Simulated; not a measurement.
hypothetical Pd (simple cubic)

```xyz
1
Lattice="2.5655 0.0000 0.0000 0.0000 2.5655 0.0000 0.0000 0.0000 2.5655" Properties=species:S:1:pos:R:3 pbc="T T T"
Pd     0.0000     0.0000     0.0000
```

These are PBEsol (plane waves to 420 eV, PAW, scalar-relativistic) values and carry that method's errors. DFPT wavenumbers on a 18×18×18 k mesh, in cm⁻¹ and rounded to 5; i marks imaginary ones, q is in fractions of the reciprocal vectors of the cell shown, and the three acoustic modes at Γ are left out. Pd is run without spin polarisation. Pd was placed on the given prototype; in this space group it isn't among the measured cells at hand, so it is a hypothetical phase, unless it forms under other conditions; the measured ambient cells at hand have space group No. 225. Pd was relaxed with its symmetry unable to fall.

Task: Is the structure dynamically stable at X = (0.5, 0.0, 0.0), M = (0.5, 0.5, 0.0), R = (0.5, 0.5, 0.5)?

Result: Unstable at this level: the lowest mode is 90i cm⁻¹ at M = (0.5, 0.5, 0.0).

Task: Predict the phonon wavenumbers at X = (0.5, 0.0, 0.0), M = (0.5, 0.5, 0.0), R = (0.5, 0.5, 0.5).

Result: 
| q | wavenumbers (cm⁻¹) |
|---|---|
| X = (0.5, 0.0, 0.0) | 60i (×2), 220 |
| M = (0.5, 0.5, 0.0) | 90i, 205 (×2) |
| R = (0.5, 0.5, 0.5) | 190 (×3) |
